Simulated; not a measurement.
The start is a generated cell, Si placed in the AFLOW prototype A_hP6_194_h (as in C). The cell and all atomic positions are relaxed at zero pressure with r2SCAN (plane waves to 500 eV, PAW, scalar-relativistic). First-step values are on the input's coarse k-mesh.

Input (later rounds restart from its end on a renewed k-mesh):
Input:
```yaml
crystal:
  lattice:
    - [5.7022875, 0, 0]
    - [-2.8511437, 4.9383258, 0]
    - [0, 0, 3.2439904]
  atoms:
    - { symbol: Si, position: [0.44799, 0.89598, 0.25] }
    - { symbol: Si, position: [0.55201, 0.44799, 0.75] }
    - { symbol: Si, position: [0.10402, 0.55201, 0.25] }
    - { symbol: Si, position: [0.55201, 0.10402, 0.75] }
    - { symbol: Si, position: [0.44799, 0.55201, 0.25] }
    - { symbol: Si, position: [0.89598, 0.44799, 0.75] }
basis: { ecutwfc: 500, ecutrho_ratio: 4, xc_grid: 4, fft_grid_basis: typed }
kpoints: { mp_grid: { grid: [5, 5, 7] } }
hamiltonian:
  xc: r2scan
  dispersion: none
  pseudopotentials: { paw: { folder: ./paw }, kind: paw }
scf: { occupations: { method: fermi_dirac, width: 0.05 } }
relax: { f_tol: 0.01, max_steps: 100, cell: { stress_tol: 0.02 } }
output: { forces: true, stress: true }
```

* **Initial pressure**: +116 GPa (positive: the cell is compressed)
* **Largest initial force**: 2.71 eV/Å, on Si1, Si2, Si3, Si4, Si5, Si6 (atoms numbered as listed)
* **Outcome**: The space group stays P6₃/mmc (No. 194) (the run could not lower it); the end is AFLOW prototype A_hP6_194_h (as in C), with 6 atoms in the primitive cell
* **Shortest distances (start → end)**: The closest pairs of elements (up to four, under 3.6 Å), start → end: Si–Si 1.92 → 2.32 Å
* **Band gap at the end**: 0.25 eV, direct at Γ (no spin-orbit coupling)
* **Optimiser moves**: 12

Relaxed structure:

Space group P6₃/mmc (No. 194); a = 6.8841 Å, b = 6.8841 Å, c = 3.8976 Å, α = 90.00°, β = 90.00°, γ = 120.00°

| atom | site | symmetry | x | y | z |
|---|---|---|---|---|---|
| Si | 6h | mm2 | 0.1055 | 0.5528 | 0.2500 |

Final values are on a 6×6×9 k-mesh of the relaxed cell. No spin polarisation in the result.

The run could not lose the symmetry of its start, so the end can be a saddle point.

The relaxed structure here is a generated cell of Si: the first start was made by placing the elements on the sites of a structure type, and the end was not matched to a known phase here, so it may be hypothetical. Known forms of Si include space group No. 227.
